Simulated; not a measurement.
Input file for the program:

Input:
```yaml
crystal:
  lattice:
    - [0.0, 2.9670219585, 2.9670219585]
    - [2.9670219585, 0.0, 2.9670219585]
    - [2.9670219585, 2.9670219585, 0.0]
  atoms:
    - { symbol: Pb, position: [0.0, 0.0, 0.0] }
    - { symbol: S, position: [0.5, 0.5, 0.5] }
kpoints:
  mp_grid: { grid: [8, 8, 8] }
  band_path:
    path:
      - [[0.0, 0.0, 0.0], [0.5, 0.0, 0.5], [0.625, 0.25, 0.625]]  # Γ-X-U
      - [[0.375, 0.375, 0.75], [0.0, 0.0, 0.0], [0.5, 0.5, 0.5], [0.5, 0.25, 0.75], [0.5, 0.0, 0.5]]  # K-Γ-L-W-X
      - [VBM, CBM]
    npoints: 18
basis: { xc_grid: 2 }
hamiltonian:
  xc: pbe
  dispersion: d3bj
  pseudopotentials: { paw: { folder: ./paw }, kind: paw }
scf:
  n_extra_bands: 8
  convergence: { dr2_threshold: 0.0000000001 }
  occupations: { method: fixed }
checkpoint: { write: static.run }
output:
  forces: true
  stress: true
  eigenvalues: true
  cutoff_correction: 700 eV
  dos:
    e_range: [-15.0, 12.0]
    de: 0.05
    nscf_kmesh: { grid: [12, 12, 12] }
    projected: { site_lists: { cell: [Pb, S] } }
```

Output (shortened):

```
Pseudopotential: Pb, paw, valence charge 14
Pseudopotential: S, paw, valence charge 6
Functional definition: PBE
Crystal: 2 atoms, lattice volume = 52.239 Å³
Basis set: ecut = 420 eV, 965 PW (Γ), exchange–correlation on 60×60×60 points (8 copies of the dense FFT grid, shifted against one another)
Bands: 18, of which v1, the nominal top of the filled ones, is band 10 counted from 1 (9 counted from 0)
Symmetry: 48 space group operations
Space group: Fm-3m (ITA 225), of the structure as read, at distance tolerance 3.7e-5 Å
k-points: 29 of 512
SCF iter   1: F=—  HF=-12812.960125 eV  |F-HF|=—  |Δ(HF+E_count)|=         —  Δρ=3.12e-2  dr2=1.12e0  ethr=3.10e-3  ⟨swp⟩=4.5  Hψ=2350  notcnv=0  defer=161
preconditioner: auto → none
SCF iter   2: F=—  HF=-12812.714507 eV  |F-HF|=—  |Δ(HF+E_count)|=   2.46e-1  Δρ=1.68e-2  dr2=1.85e-1  ethr=3.10e-3  ⟨swp⟩=3.0  Hψ=986  notcnv=0  defer=162
SCF iter   3: F=—  HF=-12812.668752 eV  |F-HF|=—  |Δ(HF+E_count)|=   4.58e-2  Δρ=6.08e-3  dr2=1.56e-2  ethr=9.26e-4  ⟨swp⟩=2.4  Hψ=814  notcnv=0  defer=167
SCF iter   4: F=—  HF=-12812.671631 eV  |F-HF|=—  |Δ(HF+E_count)|=   2.88e-3  Δρ=7.29e-4  dr2=3.17e-4  ethr=7.82e-5  ⟨swp⟩=2.2  Hψ=625  notcnv=0  defer=167
SCF iter   5: F=—  HF=-12812.671597 eV  |F-HF|=—  |Δ(HF+E_count)|=   3.37e-5  Δρ=1.83e-4  dr2=1.44e-5  ethr=1.59e-6  ⟨swp⟩=2.0  Hψ=788  notcnv=0  defer=167
SCF iter   6: F=—  HF=-12812.671600 eV  |F-HF|=—  |Δ(HF+E_count)|=   3.02e-6  Δρ=5.51e-5  dr2=3.49e-6  ethr=7.22e-8  ⟨swp⟩=2.7  Hψ=711  notcnv=0  defer=126
SCF iter   7: F=—  HF=-12812.671600 eV  |F-HF|=—  |Δ(HF+E_count)|=   2.74e-7  Δρ=8.91e-6  dr2=8.54e-8  ethr=1.74e-8  ⟨swp⟩=2.6  Hψ=642  notcnv=0  defer=98
SCF iter   8: F=—  HF=-12812.671602 eV  |F-HF|=—  |Δ(HF+E_count)|=   1.88e-6  Δρ=8.71e-7  dr2=6.75e-10  ethr=4.27e-10  ⟨swp⟩=2.5  Hψ=636  notcnv=0  defer=89
SCF iter   9: F=-12812.671602 eV  HF=-12812.671602 eV  |F-HF|=1.82e-12  |Δ(HF+E_count)|=  1.82e-11  Δρ=7.88e-8  dr2=2.71e-12  ethr=1.00e-12  ⟨swp⟩=12.6  Hψ=3409  notcnv=0
SCF 1 converged in 9 iterations: F = -12812.671602 eV  dr2 = 2.71e-12
NSCF: frozen V_eff on 16 k-points
NSCF: frozen V_eff on 16 k-points
NSCF: frozen V_eff on 16 k-points
NSCF: frozen V_eff on 12 k-points
NSCF: frozen V_eff on 4 k-points
NSCF: frozen V_eff on 3 k-points
NSCF: frozen V_eff on 3 k-points
NSCF: frozen V_eff on 3 k-points
NSCF: frozen V_eff on 3 k-points
NSCF: frozen V_eff on 129 k-points
NSCF: frozen V_eff on 72 k-points
SCF converged after 9 iterations
Free energy (F): -12812.671602 eV
Harris-Foulkes:  -12812.671602 eV  (|F-HF|=1.82e-12)
Internal energy: -12812.671602 eV  (E = F + TS)
E sigma→0 (E₀):  -12812.671602 eV
Estimated correction to a cutoff of 700 eV: -0.001475 eV
Fermi energy:    8.544786 eV
--- Per-component energies (eV) ---
  E_band       = -53.155518
  E_kinetic    = 397.143341
  E_local      = -1189.148115  (includes V_loc(G=0)·N_el)
  E_nonlocal   = 339.495062
  E_hartree    = 447.732719
  E_xc         = -295.741225
  E_vxc        = -221.706223  (∫ρ·V_xc dr)
  E_paw        = -10998.752067  (= ΣΔE_a)
  E_vpaw       = -274.404985  (= ΣTr[D̂ρ^β])
  E_aug_tail   = -0.000006  (compensation charges beyond the density's cutoff)
  E_ewald      = -1512.707629
  E_disp       = -0.693683  (pairwise vdW)
  E_smearing   =  0.000000  (= −TS)
  E_closure    =  0.000000  (closes the sum)
  Σ components = -12812.671602   (vs F -12812.671602, Δ=0.00e0)
  [band-id]    e_kinetic+e_local+e_nonlocal+2·e_hartree+e_vxc+e_vpaw+e_augmentation_tail = -53.155487   (vs E_band -53.155518, Δ=3.07e-5)
--- Forces (eV/Å), atoms counted from 1 ---
  atom   1  Pb     0.00000000     0.00000000     0.00000000
  atom   2  S      0.00000000     0.00000000     0.00000000
  max |Σ_I F_I| component: 0.0 eV/Å
--- Stress (GPa, compression-positive) ---
        0.002769       0.000000       0.000000
        0.000000       0.002769       0.000000
        0.000000       0.000000       0.002769
  P = ⅓ Tr σ = 0.0028 GPa (0.028 kbar)
--- Band table (eV; the first three rows and the last of 29) ---
  k-point 0: bands = ["-8.2758", "-8.2758", "-8.2758", "-8.2601", "-8.2601", "-5.0411", "2.5080", "6.3792", "6.3792", "6.3792", "13.7604", "13.7604", "13.7604", "15.2522", "15.2522", "15.2522", "17.2073", "17.6059"]
  k-point 1: bands = ["-8.2751", "-8.2730", "-8.2730", "-8.2608", "-8.2608", "-4.9081", "2.0565", "6.4208", "6.4208", "6.7176", "12.5327", "12.9747", "12.9747", "15.2196", "15.6206", "15.6206", "18.3904", "18.5964"]
  k-point 2: bands = ["-8.2794", "-8.2794", "-8.2738", "-8.2492", "-8.2492", "-4.5390", "1.0882", "6.5390", "6.5390", "7.3778", "10.9034", "11.7644", "11.7644", "15.4039", "16.4624", "16.4624", "20.4227", "20.6285"]
  k-point 28: bands = ["-8.3699", "-8.2595", "-8.2595", "-8.2588", "-8.2152", "-3.3330", "0.6045", "4.1294", "4.1294", "7.5209", "10.7386", "13.2086", "13.2086", "16.6964", "16.6964", "20.4516", "20.6320", "21.2945"]
```

Cost: very roughly 13 core-seconds on shared cores.

The PBE+D3(BJ) relaxation kept the symmetry of its start. Spin–orbit coupling is left out wherever it is not named.

Potentials: the earlier of the program's two PAW sets.

The program is a plane-wave DFT code.
